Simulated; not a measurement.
Input file for the unnamed code:

Unnamed-code input:
```yaml
crystal:
  lattice:
    - [2.8333283332, 0.0, 0.0]
    - [-1.4166641666, 2.4537343138, 0.0]
    - [0.0, 0.0, 5.2939256689]
  atoms:
    - { symbol: Ni, position: [0.0, 0.0, 0.0] }
    - { symbol: Si, position: [0.3333333333, 0.6666666667, 0.3196089694] }
    - { symbol: Si, position: [0.6666666667, 0.3333333333, 0.6803910306] }
kpoints:
  mp_grid: { grid: [17, 17, 8] }
basis: { xc_grid: 2 }
hamiltonian:
  xc: pbe
  dispersion: d3bj
  pseudopotentials: { paw: { folder: ./paw }, kind: paw }
scf:
  occupations: { method: gaussian, width: 0.05 }
relax:
  f_tol: 0.01
  max_steps: 60
  cell: { stress_tol: 0.015 }
output: { eigenvalues: true }
```

Output (shortened):

```
Relaxation: its limit of steps is 60 (relax.max_steps)
Pseudopotentials: kind: paw
Pseudopotential: Ni, paw, valence charge 18
Pseudopotential: Si, paw, valence charge 4
Functional definition: PBE
Crystal: 3 atoms, lattice volume = 36.805 Å³
Basis set: ecut = 420 eV, 725 PW (Γ), exchange–correlation on 40×40×72 points (8 copies of the dense FFT grid, shifted against one another)
Bands: 17, of which v1, the nominal top of the filled ones, is band 13 counted from 1 (12 counted from 0)
Symmetry: 12 space group operations
Space group: P-3m1 (ITA 164), of the structure as read, at distance tolerance 3.3e-5 Å
k-points: 237 of 2312
Initial density: superposition of atomic densities (chi_scale 0.1, normalization cell, long waves kept (reshape's long-wave potential 0.00 eV rms))
Initial wavefunctions: pseudopotential atomic-orbital guess
Eigensolver: davidson
Functional: x = pbe(κ = 0.804, μ = 0.2195149727645171), c = pbe(β = 0.06672455060314922)
all-band conjugate gradients solve this SCF's bands
SCF 1 converged in 10 iterations: F = -7113.133098 eV  dr2 = 3.13e-9
relax step   1: F+E_penalty+E_count = -7113.13309822 eV  Δ(F+E_penalty+E_count) = +0.000e0 eV  max|allowed force component| = 3.250e-1 eV/Å  Δτ_max = 0.0000 Å  P = -0.225 GPa  Ω = 36.805 Å³  (10 SCF iters, dr2 threshold 1.00e-7 eV, accepted)
density extrapolation: transplant  |δρ|_rms = 3.130e-2 e/Å³  SAD shift = 1.430e-2 e/Å³
Crystal: 3 atoms, lattice volume = 36.743 Å³
Initial density: handed on by an earlier stage of this run
Initial wavefunctions: those handed on with the density
the search or the solves at the SCF's close seem to have found levels that the self-consistency loop had missed (the run counts 1) …
SCF 2 converged in 6 iterations: F = -7113.138394 eV  dr2 = 1.19e-8
relax step   2: F+E_penalty+E_count = -7113.13839388 eV  Δ(F+E_penalty+E_count) = -5.296e-3 eV  max|allowed force component| = 1.121e-1 eV/Å  Δτ_max = 0.0088 Å  P = -0.226 GPa  Ω = 36.743 Å³  energy of the carried Pulay correction = +1.316e-5 eV  (6 SCF …
density extrapolation: transplant  |δρ|_rms = 3.131e-2 e/Å³  SAD shift = 2.286e-3 e/Å³
Crystal: 3 atoms, lattice volume = 36.710 Å³
SCF 3 converged in 6 iterations: F = -7113.138952 eV  dr2 = 5.08e-9
relax step   3: F+E_penalty+E_count = -7113.13895168 eV  Δ(F+E_penalty+E_count) = -5.578e-4 eV  max|allowed force component| = 8.217e-3 eV/Å  Δτ_max = 0.0044 Å  P = -0.005 GPa  Ω = 36.710 Å³  energy of the carried Pulay correction = +2.004e-5 eV  (6 SCF …
density extrapolation: transplant  |δρ|_rms = 3.134e-2 e/Å³  SAD shift = 1.713e-3 e/Å³
Crystal: 3 atoms, lattice volume = 36.720 Å³
SCF 4 converged in 6 iterations: F = -7113.138977 eV  dr2 = 4.67e-10
relax step   4: F+E_penalty+E_count = -7113.13897673 eV  Δ(F+E_penalty+E_count) = -2.505e-5 eV  max|allowed force component| = 1.238e-3 eV/Å  Δτ_max = 0.0005 Å  P = +0.021 GPa  Ω = 36.720 Å³  energy of the carried Pulay correction = +1.802e-5 eV  (6 SCF …
density extrapolation: transplant  |δρ|_rms = 3.134e-2 e/Å³  SAD shift = 7.263e-4 e/Å³
Crystal: 3 atoms, lattice volume = 36.729 Å³
SCF 5 converged in 6 iterations: F = -7113.138977 eV  dr2 = 2.82e-11
relax step   5: F+E_penalty+E_count = -7113.13897679 eV  Δ(F+E_penalty+E_count) = -6.057e-8 eV  max|allowed force component| = 1.199e-5 eV/Å  Δτ_max = 0.0001 Å  P = +0.002 GPa  Ω = 36.729 Å³  energy of the carried Pulay correction = +1.597e-5 eV  (6 SCF …
Crystal: 3 atoms, lattice volume = 36.729 Å³
Initial wavefunctions: pseudopotential atomic-orbital guess (no wavefunctions were taken with the density)
SCF 6 converged in 10 iterations: F = -7113.138964 eV  dr2 = 8.54e-18
relax step   6: F+E_penalty+E_count = -7113.13896387 eV  Δ(F+E_penalty+E_count) = +1.293e-5 eV  max|allowed force component| = 1.959e-5 eV/Å  Δτ_max = 0.0000 Å  P = +0.002 GPa  Ω = 36.729 Å³  stress off target by 3.32e-3 GPa  SCF on the basis re-selected at …
SCF converged after 10 iterations
Stability not checked: this state was not tested for a lower state beside it, because too few of the mixer's solves of this state at the end of the SCF gave a …
Free energy (F): -7113.138964 eV
Harris-Foulkes:  -7113.138964 eV  (|F-HF|=3.64e-12)
Internal energy: -7113.137927 eV  (E = F + TS)
E sigma→0 (E₀):  -7113.138446 eV
Entropy (-TS):   -0.001037 eV (-0.346 meV/atom)
Fermi energy:    14.191825 eV
--- Per-component energies (eV) ---
  E_band       = -306.194040
  E_kinetic    = 429.781236
  E_local      = -4582.872606  (includes V_loc(G=0)·N_el)
  E_nonlocal   = -74.634818
  E_hartree    = 2385.408087
  E_xc         = -229.796674
  E_vxc        = -246.570479  (∫ρ·V_xc dr)
  E_paw        = -2679.794938  (= ΣΔE_a)
  E_vpaw       = -602.714501  (= ΣTr[D̂ρ^β])
  E_aug_tail   = 0.000953  (compensation charges beyond the density's cutoff)
  E_ewald      = -2359.798495
  E_disp       = -1.430673  (pairwise vdW)
  E_smearing   = -0.001037  (= −TS)
  E_closure    = 0.000000  (closes the sum)
  Σ components = -7113.138964   (vs F -7113.138964, Δ=0.00e0)
--- Forces (eV/Å), atoms counted from 1 ---
  atom   1  Ni     0.00000000     0.00000000     0.00000000
  atom   2  Si     0.00000000     0.00000000     0.00001959
  atom   3  Si     0.00000000     0.00000000    -0.00001959
  max |Σ_I F_I| component: 3.70e-17 eV/Å
--- Stress (GPa, compression-positive) ---
        0.001226       0.000000       0.000000
        0.000000       0.001226       0.000000
        0.000000       0.000000       0.003319
  P = ⅓ Tr σ = 0.0019 GPa (0.019 kbar)
  The stress holds the Pulay correction. Without it, at fixed plane waves, as pw.x and ABINIT print it: P = -0.0321 GPa
  The stress includes an estimate of the error left by incomplete SCF convergence (largest component  0.0000 GPa; it does not cover the PAW one-centre terms).
--- Band table (eV; the first three rows and the last of 237) ---
  k-point 0: bands = ["-89.6509", "-50.2888", "-49.9370", "-49.9370", "-0.2862", "4.5598", "6.1924", "11.0880", "11.4520", "11.4520", "11.8675", "11.8675", "19.4462", "21.1597", "21.1597", "22.1268", "22.1268"]
  k-point 1: bands = ["-89.6509", "-50.2888", "-49.9370", "-49.9370", "-0.2238", "4.0173", "6.8525", "11.0702", "11.4521", "11.4521", "11.8663", "11.8663", "18.5499", "21.1265", "21.1265", "22.2348", "22.2348"]
  k-point 2: bands = ["-89.6509", "-50.2888", "-49.9370", "-49.9370", "-0.0502", "3.1995", "8.0099", "11.0004", "11.4525", "11.4525", "11.8635", "11.8635", "17.0417", "21.0587", "21.0587", "22.5188", "22.5188"]
  k-point 236: bands = ["-89.6466", "-50.2829", "-49.9687", "-49.9637", "6.8777", "7.4654", "8.8537", "9.0206", "9.2089", "9.8714", "11.2997", "11.6205", "13.1497", "13.4768", "13.7692", "19.0753", "19.2787"]
  band table: 17 of 17 bands, residual norms ≤ 1.0e-3 eV
--- Relaxed structure (5 steps of the walk, 5 accepted, 1 SCFs on fresh bases) ---
  F+E_penalty+E_count = -7113.13896387 eV   max|allowed force component| = 1.959e-5 eV/Å   (the final SCF, on the basis selected at the relaxed cell)
to start a new deck from the relaxed geometry:
  cell:  # Å, volume = 36.7295 Å³
    - [2.8238842528299433, 0.0, 4.76374658276462e-19]
    - [-1.4119421264149716, 2.4455555002975693, -1.1909366456909086e-19]
    - [8.90081111292136e-19, 2.569442846026133e-19, 5.318514483775943]
  atoms:
    - { symbol: Ni, position: [0.0, 0.0, 0.0] }
    - { symbol: Si, position: [0.3333333333333333, 0.6666666666666666, 0.3169835566090153] }
    - { symbol: Si, position: [0.6666666666666666, 0.3333333333333333, 0.6830164433909847] }
```

Cost: very roughly 80 core-seconds on shared cores.

The start of the workflow was typed in or built on a structure type; neither database checked (COD, Materials Project) lists it. It is not the phase usual at ambient conditions (space group No. 225). The cell was relaxed with PBE+D3(BJ) under the symmetry of its start; its stability against distortions is not shown here. No spin polarisation was allowed.

Potentials: the earlier of the program's two PAW sets.

The unnamed code is a plane-wave DFT program.
